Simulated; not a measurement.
**Cr3Ge8Mo and its competing phases**

These are results of DFT PBE, scalar-relativistic, plane waves, PAW, not measurements. All cells share a 420 eV cutoff and Γ-centred k meshes spaced at most about 0.3 Å⁻¹ (about 0.25 or finer for metals, 2π included). No spin polarisation.

The zero of energy is the elements' standard structures at the same level; no fitted shifts are applied.

All energies are static (0 K, no zero-point motion).

The competitors are the elements and 8 reference phases of this chemical system (from databases or known types: Cr3Ge, Cr3Mo, Cr5Ge3, CrGe, CrMo, Ge2Mo, Ge3Mo5, GeMo3), relaxed at the same level; other known phases may be missing.

The candidate was reached from: Cr/Mo ordered on a cell of Ge2Mo.

```
Cr Ge Mo
1.0
     4.61440    0.00000    0.00000
     0.00000    4.61440    0.00000
     0.00000    0.00000    8.12359
Cr Ge Mo
3 8 1
Direct
  0.00000 0.50000 0.00000
  0.50000 0.50000 0.50000
  0.50000 0.00000 0.00000
  0.00000 0.50000 0.66312
  0.00000 0.00000 0.15682
  0.50000 0.50000 0.15853
  0.50000 0.00000 0.66312
  0.00000 0.50000 0.33688
  0.00000 0.00000 0.84318
  0.50000 0.50000 0.84147
  0.50000 0.00000 0.33688
  0.00000 0.00000 0.50000
```

Question: Is it stable, and against what?

Answer: Not stable. Its formation energy is 0.023 eV/atom. The lowest competing mixture at this composition is this:

```tsv
phase	space group	source	share of atoms	ΔE_f (eV/atom)
Ge	-	element	0.4167	-0.0032
Cr3Ge	Pm-3n (No. 223)	Materials Project	0.3333	-0.110
Ge2Mo	Pnma (No. 62)	COD	0.2500	-0.162
```

The lowest database cell of Ge (-0.0032) lies slightly below the reference, hence the non-zero entry.

The mixture lies at -0.078 eV/atom, and the candidate lies 101 meV/atom above it. The candidate matches no cell in the subsets of the Crystallography Open Database and the Materials Project at hand. It is metastable at best. Whether it is a true minimum wasn't tested by phonons. It holds Ge–Ge bonds in all directions (shortest 2.55 Å).
